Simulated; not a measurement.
GeB$_{2}$Mo$_{2}$ (P-6m2), relaxed with PBE (plane waves, PAW): a = b = 3.137 Å, c = 6.833 Å, α = β = 90.00°, γ = 120.00°.

- ΔH_f (eV/atom) = -0.33
- B₀ by P(V) fit (GPa) = 231

### Question
The same phase is relaxed and computed with r²SCAN in the same code. What are the cell and these values now?

### Answer
a = b = 3.134 Å, c = 6.754 Å, α = β = 90.00°, γ = 120.00°.

* **ΔH_f (eV/atom)**: -0.31
* **B₀ by P(V) fit (GPa)**: 248

Typed or built starts, not in the databases checked: GeB2Mo2, P-6m2 (Mo on 2h, Ge on 1a, B on 1b, B on 1f). All cells were relaxed under the symmetry of their starts (and spin orders); stability against distortions was not tested throughout. Named crystals with no word on spin ran without spin polarisation. Scalar-relativistic: spin–orbit coupling is off unless named, which matters more the heavier the elements.

Potentials: the earlier of the program's two PAW sets. The files were generated under PBE; for other functionals the program regenerates the frozen cores, and for LDA and PBEsol the local potential too.

The program is a plane-wave DFT code.

Formation energies count from the lowest solids of the elements computed at the same level, not from gases.
